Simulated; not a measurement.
# Structures of HfF₂: which is lowest?

Plane-wave DFT with scalar-relativistic PAW potentials, cutoff 500 eV, Γ-centred meshes chosen by cell and gap, Gaussian smearing with energies taken to zero width. Every cell was relaxed (cell and atoms) in a run of its own, within the symmetry of its start. Functional: r2SCAN.

Relaxed structures (starts from databases or built by putting these elements on another compound's sites):
A. P4_2/mnm, 6 atoms in the computed cell, a = 5.673 Å, c = 2.723 Å; sites (symmetry × multiplicity) Hf m.mm × 2, F m.2m × 4; start: built
B. I4/mmm, 6 atoms in the computed cell, a = 3.964 Å, c = 4.716 Å; sites (symmetry × multiplicity) Hf 4/mmm × 2, F -4m2 × 4; start: built

**Question.** Rank them by energy. Could pressure change the order?

**Answer.**
```csv
structure,group,E − E(lowest) (meV/atom),V (Å³/atom),gap on mesh (eV)
A,P4_2/mnm,0.0,14.60,0.00
B,I4/mmm,339,12.35,0.00
```

A is lowest, 339 meV/atom under B. B is denser by 2.26 Å³/atom, so pressure favours it: ΔE/ΔV, with ΔE in eV and 1 eV/Å³ = 160.2 GPa, gives about 24 GPa for equal enthalpy if both cells were rigid; at such pressures compression changes ΔV much, so this is a scale only. Other structures may lie lower than all of these, and vibrations aren't counted.

Spin-orbit coupling is left out, which matters for the bands of heavy elements.

Time and hardware: of two timed runs behind this (r2SCAN cell relaxation; inputs of 6 atoms), the shorter took 2.7 min of wall time and the longer 3.9 min, on one thread of Arm Neoverse V2 or virtual AMD Turin (Zen 5). Launch command: `dft run input.yaml --threads 1 --pin off --max-ram 2560MiB --backend cpu --events-out ev --progress --plain --runs-dir out`. The hosts were shared with other jobs. The program was a development build.
